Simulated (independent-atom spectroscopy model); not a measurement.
**Simulated characterisation of Ce₄InCo₂Ge₄**

Density 7.523 g/cm³ (from a cell in the Crystallography Open Database); formula mass 1080 g/mol; mass fractions Ce 51.7 %, In 10.6 %, Co 10.9 %, Ge 26.8 %.

**Electron-excited X-ray lines.** Calculated thin-foil intensities (RBEB ionisation, xraylib yields and rates) for an ideal detector. Only a fixed set of main lines is modelled (Kα, Kβ; from Sc Lℓ, Lη, Lα, Lβ1-4,6,15, Lγ1-3; from Gd Mα and Mβ, which are rough), and Siegbahn partners within 80 eV are merged at their weighted mean. Lines under 0.5 % are left out.

Conditions: 120 keV beam, spectrum up to 20 keV.

Peaks as energy (keV) (assignment, relative intensity): 0.678 (Co Lℓ, 3.6), 0.693 (Co Lη, 0.97), 0.776 (Co Lα1,2, 41.6), 0.791 (Co Lβ1, 11.9), 0.866 (Co Lβ3,4, 2.3), 1.037 (Ge Lℓ, 4.9), 1.068 (Ge Lη, 1.9), 1.188 (Ge Lα1,2, 100.0), 1.219 (Ge Lβ1, 42.3), 1.291 (Ge Lβ3,4, 5.5), 2.905 (In Lℓ, 0.91), 3.286 (In Lα1,2, 24.4), 3.487 (In Lβ1, 9.5), 3.559 (In Lβ3,4, 2.5), 3.714 (In Lβ2,15, 2.7), 3.922 (In Lγ1, 1.1), 4.289 (Ce Lℓ, 3.5), 4.730 (Ce Lη, 1.1), 4.838 (Ce Lα1,2, 88.1), 5.263 (Ce Lβ1, 38.8), 5.276 (Ce Lβ4, 5.9), 5.363 (Ce Lβ3, 9.0), 5.434 (Ce Lβ6, 0.79), 5.613 (Ce Lβ2,15, 14.3), 6.054 (Ce Lγ1, 6.4), 6.335 (Ce Lγ2,3, 3.5), 6.925 (Co Kα1,2, 45.8), 7.649 (Co Kβ1,3, 6.2), 9.876 (Ge Kα1,2, 75.1), 10.980 (Ge Kβ1,3, 10.8).

**Electron mean free paths.** Computed with TPP-2M (inelastic) and free-atom Dirac partial waves (elastic, transport); the effective attenuation length for overlayers is L = λ(1 − 0.738 ω) with albedo ω = λ/(λ + λ_tr). The TPP-2M gap parameter is set to 0, which shortens the paths if the solid is an insulator. Both formulas are extrapolated above 2 keV.

TPP-2M valence count per formula unit: 73; free-electron plasmon energy 20.5 eV.

```csv
energy (eV),inelastic λ (nm),elastic (nm),transport (nm),albedo,attenuation length (nm)
200,0.645,0.378,1.23,0.345,0.481
700,1.43,0.683,3.10,0.316,1.10
1200,2.14,0.908,5.74,0.271,1.71
1470,2.50,1.01,7.34,0.254,2.03
2000,3.18,1.20,10.9,0.226,2.65
2830,4.20,1.47,17.5,0.193,3.60
3000,4.40,1.52,18.9,0.188,3.79
5000,6.68,2.07,39.3,0.145,5.96
```

**X-ray optical constants.** Computed refractive index n = 1 − δ + iβ (Henke tables, independent atoms, no near-edge structure). The attenuation length counts photoabsorption alone, and no critical angle is given where β exceeds 0.3 δ.

```
hν (eV)          δ          β  attenuation length (μm)  critical angle (°)
  183.3  1.856e-02  8.668e-03                   0.0621                   –
    537  2.337e-03  9.971e-04                    0.184                   –
    643  1.631e-03  6.143e-04                    0.250                   –
   1830  3.641e-04  1.259e-04                    0.428                   –
 2984.3  1.423e-04  2.306e-05                     1.43               0.967
 5414.7  4.131e-05  3.435e-06                     5.31               0.521
 6403.8  2.984e-05  4.520e-06                     3.41               0.443
12398.4  8.604e-06  7.301e-07                     10.9               0.238
17479.3  4.372e-06  2.036e-07                     27.7               0.169
```

The total electron density is 1.94 per Å³.
